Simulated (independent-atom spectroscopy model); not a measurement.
## Simulated characterisation of LiNbF₆

Density 3.44 g/cm³ (from a DFT-relaxed cell); formula mass 214 g/mol; mass fractions Li 3.2 %, Nb 43.4 %, F 53.3 %.

**Neutron scattering length density.** Computed from tabulated neutron scattering lengths and cross sections; absorption goes as the wavelength, and magnetic scattering is left out.

Wavelength 2.5 Å.

| Item | Value |
| --- | --- |
| Scattering length density | 3.79 × 10⁻⁶ Å⁻² |
| Critical q | 0.0138 Å⁻¹ |
| Absorption coefficient | 0.966 cm⁻¹ |
| Incoherent coefficient | 0.00898 cm⁻¹ |
| N × coherent cross section (no crystal structure) | 0.298 cm⁻¹ |
| 1/e length, absorption and incoherent | 10.3 mm |
| X-ray scattering length density at Cu Kα (rₑNΣf₁, Henke) | 26.9 × 10⁻⁶ Å⁻² |

**Ion backscattering.** Calculated for a thin film: kinematic factor at the mean atomic weight, Rutherford cross section in the laboratory frame with L'Ecuyer screening, area = atoms × cross section. Energy loss, isotope splitting and nuclear resonances are left out, resolution is ideal, and atoms about as light as the ion give no peak.

Conditions: 2.3 MeV ⁴He ions, scattering angle 150°.

```csv
energy (keV),assignment,relative intensity,kinematic factor,cross section (b/sr)
194,Li,0.26,0.0844,0.00493
1035,F,26.9,0.4498,0.0842
1958,Nb,100.0,0.8514,1.87
```
